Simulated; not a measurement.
Computed with an electronic-structure code, DFT PBE, scalar-relativistic, plane waves, PAW. All cells share a 420 eV cutoff and Γ-centred k meshes spaced at most about 0.3 Å⁻¹ (about 0.25 or finer for metals, 2π included). Spin is collinear.

Temperature and zero-point effects are left out.

Two forms of MnCu₅ were relaxed alike.

A. (parallel moments up to 3.4 μB)

Space group P4/mmm (No. 123). a = 2.639 Å, b = 2.639 Å, c = 10.619 Å, α = 90.00°, β = 90.00°, γ = 90.00°
```csv
atom,site,symmetry,x,y,z
Mn,1d,4/mmm,0.5000,0.5000,0.5000
Cu,1a,4/mmm,0.0000,0.0000,0.0000
Cu,2h,4mm,0.5000,0.5000,0.1633
Cu,2g,4mm,0.0000,0.0000,0.3281
```

B. (parallel moments up to 2.4 μB)

Space group P-6m2 (No. 187). a = 2.562 Å, b = 2.562 Å, c = 12.722 Å, α = 90.00°, β = 90.00°, γ = 120.00°
| atom | site | symmetry | x | y | z |
| --- | --- | --- | --- | --- | --- |
| Mn | 1a | -6m2 | 0.0000 | 0.0000 | 0.0000 |
| Cu | 2h | 3m. | 0.3333 | 0.6667 | 0.1684 |
| Cu | 1d | -6m2 | 0.3333 | 0.6667 | 0.5000 |
| Cu | 2g | 3m. | 0.0000 | 0.0000 | 0.3350 |

Problem. Which is lower in energy, and by how much?

Solution. A is lower, by 17 meV/atom. A has Mn and Cu ordered on fcc sites, space group P4/mmm (No. 123), 12.3 Å³/atom and no gap on its mesh; B has Mn and Cu ordered on hcp sites, space group P-6m2 (No. 187), 12.1 Å³/atom and no gap. Counting all near atoms (those within 1.25 times the shortest distance at each site), A and B both have Mn 12, Cu 12. Even the lower one lies +0.08 eV/atom against the reference forms of the elements (uncorrected), so neither is stable at this level. Both come from invented guesses.

For metals, differences of a few meV/atom aren't resolved. Another magnetic order may lie lower. Cells relaxed within their symmetry can be saddle points.
